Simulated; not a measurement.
In DFT-PBE with PAW potentials, In2Pt in the fluorite or antifluorite type structure (Fm-3m) relaxes to a = 6.478 Å. Pt has 8 nearest neighbours from 2.80 Å (cubic). Against the elements it lies at -0.48 eV/atom, with no fitted shifts.

Electronic character: metallic (no gap).

The first step of the workflow began from a Materials Project structure, measured or hypothetical; the Crystallography Open Database files this formula in space group No. 225, but the cells were not matched. Its standing as an ambient phase is unchecked. Symmetry was held in the PBE relaxation; its stability against distortions is not shown here. No spin polarisation was allowed. The references are the lowest solids computed at this level, not always the standard phases. Scalar-relativistic: spin–orbit coupling is off unless named, which matters more the heavier the elements.

Potentials: the earlier of the program's two PAW sets.
